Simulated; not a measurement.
Hg (bcc (W type)), relaxed with PBE (plane waves, PAW): a = b = c = 3.8896 Å, α = β = γ = 90.00°.

Task: The same phase is relaxed and computed with PBE+D3(BJ) in the same code. What is the cell now?

Result: a = 3.6956 Å, b = 3.6956 Å, c = 3.6956 Å, α = 90.00°, β = 90.00°, γ = 90.00°.

Not the usual ambient phase: Hg, bcc (W type). Gas or liquid at ambient conditions: Hg, bcc (W type). All cells were relaxed under the symmetry of their starts (and spin orders); stability against distortions was not tested throughout. Spin–orbit coupling is left out wherever it is not named.

Potentials: the later of the program's two PAW sets.

The program is a plane-wave DFT code.
